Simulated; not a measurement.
How far is this SnGe2 from the hull?

The calculation used DFT PBE, scalar-relativistic, plane waves, PAW. All cells share a 420 eV cutoff and Γ-centred k meshes spaced at most about 0.3 Å⁻¹ (about 0.25 or finer for metals, 2π included). No spin polarisation.

The zero of energy is the elements' standard structures at the same level; no fitted shifts are applied. The references include grey tin.

All energies are static (0 K, no zero-point motion).

The competitors are the elements and 4 reference phases of this chemical system (from databases or known types: Sn2Ge, Sn3Ge, SnGe, SnGe2), relaxed at the same level; other known phases may be missing.

The candidate was reached from: ScB2 type (P6/mmm).

```
Sn Ge
1.0
     4.61450    0.00000    0.00000
    -2.30725    3.99627    0.00000
     0.00000    0.00000    3.77662
Sn Ge
1 2
Direct
  0.00000 0.00000 0.00000
  0.33333 0.66667 0.50000
  0.66667 0.33333 0.50000
```

Task: Is it stable, and against what?

Result: Not stable. Its formation energy is 0.284 eV/atom. The lowest competing mixture at this composition is this:

| phase | space group | source | share of atoms | ΔE_f (eV/atom) |
| --- | --- | --- | --- | --- |
| Sn | - | element | 0.3333 | 0.000 |
| Ge | - | element | 0.6667 | -0.0032 |

The lowest database cell of Ge (-0.0032) lies slightly below the reference, hence the non-zero entry.

The mixture lies at -0.002 eV/atom, and the candidate lies 0.29 eV/atom above it. The candidate matches no cell in the subsets of the Crystallography Open Database and the Materials Project at hand. A phase this far over the hull is unlikely to be made.
